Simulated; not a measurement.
Gd:
```
CELL_PARAMETERS angstrom
      3.53967     0.00000     0.00000
     -1.76984     3.06545     0.00000
      0.00000     0.00000     5.64493
ATOMIC_POSITIONS crystal
  Gd 0.33333 0.66667 0.50000
  Gd 0.66667 0.33333 0.00000
```
Starting moments (μB, in the order of the atoms Gd Gd): 7.4 -7.4.

Relaxed with PBEsol. Special points in fractions of this cell's reciprocal vectors: Γ (0.000, 0.000, 0.000); M (0.500, 0.000, 0.000); K (0.333, 0.333, 0.000); A (0.000, 0.000, 0.500); L (0.500, 0.000, 0.500); H (0.333, 0.333, 0.500).

Question: List the band energies nearest the Fermi level at these points for PBEsol (plane waves, PAW).

Answer: In eV from the Fermi level; about four levels below and three above (degenerate sets whole), none deeper than 8.9 eV; points with the same levels are listed once.

```json
[
 {"k": "Γ ↑", "below": "-4.37 -4.37 -4.35 -2.08", "above": "0.52 0.60 0.68 0.68"},
 {"k": "M ↑", "below": "-4.34 -1.89 -1.25 -1.06", "above": "0.46 0.63 0.69"},
 {"k": "K ↑", "below": "-1.04 -0.58 -0.17 -0.16", "above": "0.61 0.63 0.66"},
 {"k": "A ↑", "below": "-4.37 -4.37 -4.35 -3.40 -2.75", "above": "0.23 0.53 0.71 0.71"},
 {"k": "L ↑", "below": "-4.35 -2.04 -1.78 -0.34", "above": "0.32 0.60 0.69"},
 {"k": "H ↑", "below": "-0.61 -0.54 -0.47 -0.23", "above": "0.27 0.67 0.72"}
]
```

Space group P6_3/mmc (hcp (Mg type)). Symmetry was held in the PBEsol relaxation, as lowered by the spin order. Spin order of the final state: antiferromagnetic, chosen from 5 collinear starts compared on coarse meshes (ties went to the first, and starts can fall back to one state), not a proven ground state. Textbook magnetic order: ferromagnetic. The 4f shell is in the valence, and the state reached may lie above the lowest one. No Hubbard U is applied. Point labels and valley counts follow the cell and symmetry of the run, lower than the named group. Spin–orbit coupling is left out wherever it is not named.

Potentials: the later of the program's two PAW sets.
